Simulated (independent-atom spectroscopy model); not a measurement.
# NaBF₄: X-ray fluorescence

Material: NaBF₄, density 2.509 g/cm³ (from a cell in the Crystallography Open Database). Simulated primary fluorescence of a thick homogeneous sample (Sherman equation, xraylib cascade cross sections); no secondary enhancement or detector response. Only a fixed set of main lines is modelled (Kα, Kβ; from Sc Lℓ, Lη, Lα, Lβ1-4,6,15, Lγ1-3; from Gd Mα and Mβ, which are rough), and Siegbahn partners within 80 eV are merged at their weighted mean. Lines under 1 keV or 0.3 % are left out.

Input settings:

```yaml
task: "xrf"
elements: ["Na", "B", "F"]
counts: [1, 1, 4]
density: 2.509   # g/cm^3
photon_energy: 17.479   # keV
incidence_angle: 45   # deg
take_off_angle: 45   # deg
```

Conditions: 17.479 keV photons, incidence 45°, take-off 45° from the surface.

| energy (keV) | assignment | relative intensity | depth (μm) |
| --- | --- | --- | --- |
| 1.041 | Na Kα1,2 | 100.0 | 0.75 |

The depth is the 1/e sampling depth of each line in this geometry.

No peak is listed for B, F: its lines are not excited, lie outside the range or fall under the cut.
